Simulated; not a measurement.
The start is a relaxed PbO2 cell, doubled along one cell vector, shaken by Gaussian noise of σ = 0.08 Å a coordinate. Cell shape, volume and atoms are optimised at zero target pressure with PBE (plane waves to 420 eV, PAW, scalar-relativistic). The first steps use a coarse 7×4×9 k-mesh.

Initial structure:
```
CELL_PARAMETERS angstrom
     -1.79743     1.79743     3.71702
      3.59486    -3.59486     7.43404
      1.79743     1.79743    -3.71702
ATOMIC_POSITIONS crystal
  Pb 0.03368 0.00888 0.05399
  Pb 0.03296 0.55267 0.11302
  O  0.40502 0.21023 0.03832
  O  0.37246 0.70280 0.00124
  O  0.62729 0.29428 0.01564
  O  0.58595 0.79331 0.95289
```

Task: Which atoms feel the largest initial force, and how large is it?

Result: 2.36 eV/Å, on Pb2 (atoms numbered as listed).

Task: By how much does the energy per atom fall from start to end?

Result: 0.18 eV/atom.

Task: Does it find its way back to the structure it was made from?

Result: It does not go back: it reaches C2/c (No. 15), 0.107 eV/atom below the parent.

Task: How do the shortest distances between atoms change?

Result: The closest pairs of elements (up to four, under 3.6 Å), start → end: O–O 1.54 → 1.49 Å; O–Pb 2.26 → 2.51 Å; Pb–Pb 3.33 → 3.93 Å.

Task: What does it relax into? Give the structure.

Result: 
Space group C2/c (No. 15); a = 7.411 Å, b = 4.094 Å, c = 7.063 Å, α = 90.00°, β = 113.80°, γ = 90.00°

| atom | site | symmetry | x | y | z |
|---|---|---|---|---|---|
| Pb | 4e | 2 | 0.0000 | 0.7117 | 0.2500 |
| O | 8f | 1 | 0.1791 | 0.1362 | 0.5157 |
(The calculation used a cell of 6 atoms; values per cell refer to that cell.)

Final values are on a 9×9×5 k-mesh of the relaxed cell. The relaxed cell holds bonded O–O pairs (1.49 Å). No spin polarisation in the result.

The relaxed structure here is a generated cell of PbO2: the first start was made by placing the elements on the sites of a structure type, and the end was not matched to a known phase here, so it may be hypothetical. Known forms of PbO2 include space group No. 136.
